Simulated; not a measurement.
According to the unnamed program at the PBE level (PAW), TaTe in the rock salt structure (Fm-3m) relaxes to a = 5.698 Å. Ta has 6 nearest neighbours from 2.85 Å (octahedral); Te has 6 nearest neighbours from 2.85 Å (octahedral). Against the elements it lies at 0.81 eV/atom, with no fitted shifts.

Electronic character: metallic (no gap). Gap from PBE with spin–orbit coupling: none (metallic).

An equation-of-state fit gives a bulk modulus of 105 GPa.

The start of the workflow was typed in or built on a structure type; neither database checked (COD, Materials Project) lists it. Whether it is the stable phase at ambient conditions was not checked. The PBE relaxation kept the symmetry of its start; its stability against distortions is not shown here. The run is not spin-polarised. Its formation energy is positive at this level, so the cell may be metastable or incomplete. With an odd number of electrons in the cell and no spin polarisation, the count alone makes it a metal. The references are the lowest solids computed at this level, not always the standard phases. Spin–orbit coupling is left out wherever it is not named.

Potentials: the later of the program's two PAW sets.
